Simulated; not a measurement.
GaN:
```xyz
2
Lattice="2.7026 0.0000 0.0000 0.0000 2.7026 0.0000 0.0000 0.0000 2.7026" Properties=species:S:1:pos:R:3 pbc="T T T"
Ga     0.0000     0.0000     0.0000
N      1.3513     1.3513     1.3513
```

This is the PBEsol-relaxed structure.

Q: All from PBEsol in a plane-wave PAW code, unless another level is named. Give the electronic character.

A: metallic (no gap).

Q: Next, the formation energy from the elements (no fitted shifts)?

A: 1.02 eV/atom.

Q: Predict the gap with spin–orbit coupling.

A: none (metallic).

Space group Pm-3m (CsCl type). A made-up cell: these elements were put on the sites of a structure type; neither database checked (COD, Materials Project) lists it. It is not the phase usual at ambient conditions (space group No. 186, 216). The PBEsol relaxation kept the symmetry of its start. At this level the phase is dynamically unstable (imaginary phonons). The references are the lowest solids computed at this level, not always the standard phases (solids in place of the gases). Spin–orbit coupling is left out wherever it is not named.

Potentials: the earlier of the program's two PAW sets. The files were generated under PBE; for other functionals the program regenerates the frozen cores, and for LDA and PBEsol the local potential too.
